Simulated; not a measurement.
This is a known allotrope of Hf, reached from a generated start. Known forms of Hf include space group No. 194.

One stationary structure of Hf. Space group Im-3m (No. 229), bcc (W type). The numbers are results of r2SCAN (plane waves to 500 eV, PAW, scalar-relativistic), not measurements.

```cif
data_Hf2
_chemical_formula_sum 'Hf2'
_space_group_name_H-M_alt 'Im-3m'
_space_group_IT_number 229
_space_group_name_Hall '-I 4 2 3'
_cell_length_a 3.53891
_cell_length_b 3.53891
_cell_length_c 3.53891
_cell_angle_alpha 90.000
_cell_angle_beta 90.000
_cell_angle_gamma 90.000
loop_
_atom_site_label
_atom_site_type_symbol
_atom_site_symmetry_multiplicity
_atom_site_Wyckoff_symbol
_atom_site_fract_x
_atom_site_fract_y
_atom_site_fract_z
_atom_site_occupancy
Hf1 Hf 2 a 0.00000 0.00000 0.00000 1
```
(The calculation used a cell of 1 atom; values per cell refer to that cell.)

| Property | Result |
|---|---|
| Volume per atom | 22.16 Å³ |
| Band gap | no gap (metallic) |
| Density of states at the Fermi level | about 1.6 states/eV/atom (0.05 eV Fermi–Dirac broadening, 18×18×18 k-mesh) |
| Shortest distances | Hf–Hf 3.06 Å |
| k-mesh | 18×18×18 |

Band energies at high-symmetry points (eV from the Fermi level; labels of this space group; no spin-orbit coupling), from −5 eV up to 4.3 eV:

```
point           energies
-----  -----------------
Γ         1.75 1.75 1.75
H            -2.77 -2.77
N       -3.52 -0.43 0.94
P      -0.71 -0.71 -0.71
```

No spin polarisation in the result.

The run could not lose the symmetry of its start.
